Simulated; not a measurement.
## Regular-solution view of (Zr,Ti) in the structure of Zr

Theory: DFT PBE, scalar-relativistic, plane waves, PAW. Run with 420 eV cutoff, 8×12×12 k-mesh, Gaussian smearing of 0.10 eV, no spin polarisation.

Reference structure (relaxed):

```xyz
6
Lattice="0.0000 0.0000 -5.1655 -4.8517 -2.8011 0.0000 0.0000 5.6023 0.0000" Properties=species:S:1:pos:R:3 pbc="T T T"
Zr   -3.2345    1.8674   -3.8741
Zr    0.0000    1.8674   -3.8741
Zr   -1.6172    4.6686   -3.8741
Zr   -1.6172    0.9337   -1.2914
Zr   -3.2345    3.7349   -1.2914
Zr   -4.8517    0.9337   -1.2914
```

Ti takes some of the 6 Zr sites (atoms counted from 1 above); cell and atoms relax within the symmetry of each ordered start. Mixing energies are taken at zero smearing, per mixed site, over the two end members in this structure (P6_3/mmc (194); 23.40 and 17.39 Å³/atom), which needn't be the usual structure of either.

The lowest cell of each fraction:

| x(Ti) | sites with Ti | ΔH (meV/site) |
| --- | --- | --- |
| 0.333 | 1 6 | 27.0 |
| 0.500 | 2 3 5 | 36.9 |
| 0.667 | 1 4 5 6 | 47.4 |
| 0.833 | 2 3 4 5 6 | 25.2 |

Problem. Read these as a regular solution, ΔH = Ω x(1 − x). What Ω does each fraction give, and does one Ω describe them?

Solution.
```tsv
x(Ti)	x(1 − x)	Ω (meV)	ideal entropy (k_B/site)
0.333	0.2222	121	0.637
0.500	0.2500	147	0.693
0.667	0.2222	213	0.637
0.833	0.1389	181	0.451
```

A least-squares fit gives Ω = 162 meV. The values spread by 92 meV, so the parabola is a rough summary: ordered cells differ in their arrangement as well as their fraction, and the curve can be lopsided.

Problem. What does that say about mixing at finite temperature?

Solution. Ω > 0 means a miscibility gap at low temperature. With ideal entropy the free energy Ωx(1 − x) + k_BT[x ln x + (1 − x) ln(1 − x)] loses its double well at T_c = Ω/2k_B = 940 K. At 1000 K the spinodal, x(1 − x) = k_BT/2Ω, has no solution, so the solution is stable at all fractions. The end members differ by 9.4 % in mean lattice spacing, so strain energy is a likely large part of Ω. The estimate takes small ordered cells for a random alloy and leaves out vibrations, short-range order, melting and other structures, so it gives a scale, not a phase diagram.

Cost: 7 runs of about 39 core-minutes in all, on Arm Neoverse V1 (shared hosts).